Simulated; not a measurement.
Li:
```
Li
1.0
    3.05331     0.00000     0.00000
   -1.52665     2.64424     0.00000
    0.00000     0.00000    10.01524
Li
4
Direct
  0.00000   0.00000   0.00000
  0.00000   0.00000   0.50000
  0.33333   0.66667   0.25000
  0.66667   0.33333   0.75000
```

Relaxed with PBE. Special points in fractions of this cell's reciprocal vectors: Γ (0.000, 0.000, 0.000); M (0.500, 0.000, 0.000); K (0.333, 0.333, 0.000); A (0.000, 0.000, 0.500); L (0.500, 0.000, 0.500); H (0.333, 0.333, 0.500).

**Question.** List the band energies nearest the Fermi level at these points for DFT-PBE with PAW potentials.

**Answer.** In eV from the Fermi level; about four levels below and three above (degenerate sets whole), none deeper than 8.9 eV; points with the same levels are listed once.

```
k                    below                  above
-  -----------------------  ---------------------
Γ  -3.58 -2.47 -2.47 -0.04         2.88 7.92 7.92
M                    -0.05         0.50 0.69 1.27
K                        –         1.58 1.58 2.17
A  -3.30 -3.30 -1.14 -1.14  4.64 4.64 11.75 11.75
L                        –    0.13 0.13 1.05 1.05
H                        –    1.56 1.56 2.21 2.21
```

Space group P6_3/mmc (dhcp (α-La type)). The workflow started from a Materials Project entry (that database holds measured and hypothetical structures alike); the Crystallography Open Database files this formula in space group No. 194, but the cells were not matched. It is not the phase usual at ambient conditions (space group No. 229). The cell was relaxed with PBE under the symmetry of its start; its stability against distortions is not shown here.

Potentials: the later of the program's two PAW sets.
